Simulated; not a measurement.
The relaxed structure here is a generated cell of Ba: the first start was made by placing the elements on the sites of a structure type, and the end was not matched to a known phase here, so it may be hypothetical. Known forms of Ba include space group No. 229.

One stationary structure of Ba. Space group I4₁/amd (No. 141), AFLOW prototype A_tI4_141_a (A5, as in Sn). Level of theory: r2SCAN (plane waves to 500 eV, PAW, scalar-relativistic).

```xyz
2
Lattice="-3.8086 3.8086 2.0642 3.8086 -3.8086 2.0642 3.8086 3.8086 -2.0642" Properties=species:S:1:pos:R:3 pbc="T T T"
Ba     0.0000     3.8086     1.0321
Ba     0.0000     0.0000     0.0000
```

For Ba, the volume per atom comes out as 59.88 Å³, the band gap is no gap (metallic) and the density of states at the Fermi level is about 0.62 states/eV/atom (0.05 eV Fermi–Dirac broadening, 13×13×13 k-mesh). Each atom has four nearest neighbours at 3.95 Å and two more at 4.13 Å.

Band energies at high-symmetry points (eV from the Fermi level; labels of this space group; no spin-orbit coupling), from −5 eV up to 0.9 eV:

```
point                 energies
-----  -----------------------
Γ        -2.69 -0.91 0.61 0.70
X        -1.04 -1.04 0.80 0.80
M        -0.60 -0.60 0.87 0.87
Z        -0.16 -0.16 0.80 0.84
Z0       -0.16 -0.16 0.80 0.84
P      -0.28 -0.28 -0.07 -0.07
N             -0.62 -0.51 0.29
```

The run was made without spin polarisation.

The run could not lose the symmetry of its start: the end is stationary, and may be a saddle point rather than a minimum.

All atoms sit on sites fixed by symmetry, so only the cell could relax.
